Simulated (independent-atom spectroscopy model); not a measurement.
Simulated: angle-resolved photoelectron peak ratio of a uniform film on a substrate, with effective attenuation lengths from TPP-2M inelastic mean free paths (nominal band gaps) corrected for elastic scattering by the single-scattering albedo, Dirac-Hartree-Slater cross sections, magic-angle geometry in the dipole approximation. Angles are from the surface normal. Film PbS (6.98 g/cm³) on Si (2.33 g/cm³), photon energy 1253.6 eV, peaks Pb 4f7/2 (film) and Si 2s (substrate).

Attenuation lengths: 1.95 nm for the film peak in the film, 1.93 nm for the substrate peak in the film and 2.33 nm in the substrate.

Question: The model is R = R∞·[1 − exp(−d/(L_f cos θ))]/exp(−d/(L_s cos θ)), with L_f and L_s the lengths of the film and substrate peaks in the film, and R∞ = 4.345 the ratio of the two bulk signals. How thick is the film?

```csv
emission angle (°),film/substrate ratio
0,17.2
10,17.8
20,19.6
30,23.3
40,30.9
45,37.6
50,48.4
55,66.9
```

Answer: d = 3.1 nm. At normal emission 1 − exp(−d/L_f) = 0.796 and exp(−d/L_s) = 0.201, which gives R ≈ 17.2.
